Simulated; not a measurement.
The relaxed structure here is a generated cell of Li: the first start was made by a random draw of sites in a space group, and the end was not matched to a known phase here, so it may be hypothetical. Known forms of Li include space group No. 229.

One stationary structure of Li. The numbers are results of r2SCAN (plane waves to 500 eV, PAW, scalar-relativistic), not measurements.

```xyz
4
Lattice="3.1014 0.0000 0.0000 -1.5507 2.6859 0.0000 0.0000 0.0000 10.0661" Properties=species:S:1:pos:R:3 pbc="T T T"
Li     0.0000     1.7906     7.5496
Li     1.5507     0.8953     2.5165
Li     0.0000     0.0000     5.0331
Li     0.0000     0.0000     0.0000
```

Find the space group and the Wyckoff positions (tolerance 0.01 Å).

Space group P6₃/mmc (No. 194); a = b = 3.1014 Å, c = 10.0661 Å, α = β = 90.00°, γ = 120.00°

```csv
atom,site,symmetry,x,y,z
Li,2d,-6m2,0.6667,0.3333,0.2500
Li,2a,-3m.,0.0000,0.0000,0.0000
```

This is the AFLOW prototype A_hP4_194_ac (A3', as in La).

Give the shortest distances between elements (the closest pairs, up to four, under 3.6 Å).

Li–Li 3.09 Å.

The volume per atom is 20.96 Å³ and the band gap is zero (metallic). The density of states at the Fermi level comes out as about 0.47 states/eV/atom (0.05 eV Fermi–Dirac broadening, 17×17×5 k-mesh).

No spin polarisation in the result.

The run could not lose the symmetry of its start; a randomly shaken copy of 8 atoms returns to this structure.
